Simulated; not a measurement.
An ordered 4-atom cell of MgCdS2 on the wurtzite lattice (P3m1) (r2SCAN geometry), in the program:

```cif
data_structure
_symmetry_space_group_name_H-M 'P3m1'
_symmetry_Int_Tables_number 156
_cell_length_a 4.0934
_cell_length_b 4.0934
_cell_length_c 6.6261
_cell_angle_alpha 90.000
_cell_angle_beta 90.000
_cell_angle_gamma 120.000
_cell_volume 96.15
loop_
_atom_site_label
_atom_site_type_symbol
_atom_site_symmetry_multiplicity
_atom_site_Wyckoff_symbol
_atom_site_fract_x
_atom_site_fract_y
_atom_site_fract_z
_atom_site_occupancy
Mg1 Mg 1 b 0.33333 0.66667 0.99568 1
Cd1 Cd 1 c 0.66667 0.33333 0.50190 1
S1 S 1 b 0.33333 0.66667 0.36607 1
S2 S 1 c 0.66667 0.33333 0.88635 1
```

G0W0@PBE with 361 empty bands, a screening cutoff of 140 eV and a 6×6×2 mesh (PAW, contour deformation) gives 3.058 eV over the mesh points, from a PBE gap of 1.985 eV; it sums over 382 bands with 373 plane waves in the screening and a wave cutoff of 420 eV. G0W0 here is at a finite number of bands, screening cutoff and k mesh, not at the basis limit. The cell comes from a prototype generator: it can be a known phase or a hypothetical one. Spin polarisation is off.

(1) Another run gave a Kohn-Sham gap of 1.716 eV and a G0W0 gap of 2.944 eV, summing over 382 bands with 373 plane waves in the screening and a wave cutoff of 420 eV. What was changed?

(2) Estimate the gap with empty bands 156, screening cutoff 80 eV.

## Answers

(1) Starting point LDA. The Kohn-Sham gap has moved while bands and screening basis stay.

(2) 2.982 eV (-0.076 eV), from a Kohn-Sham gap of 1.985 eV.

Spin-orbit coupling is left out.

With a shallow d shell on the cation, G0W0 converges slowly in bands and cutoff, so these values are in doubt.

Cost: 3 timed runs behind this (inputs of 4 atoms) took 73 s to 7.7 min of wall time each, on 2 threads of Arm Neoverse V2. Launch command: `dft run input.yaml --threads 2 --pin off --max-ram 3686MiB --backend cpu --events-out ev --progress --plain --runs-dir out`. The hosts were shared, and the program was a development build.
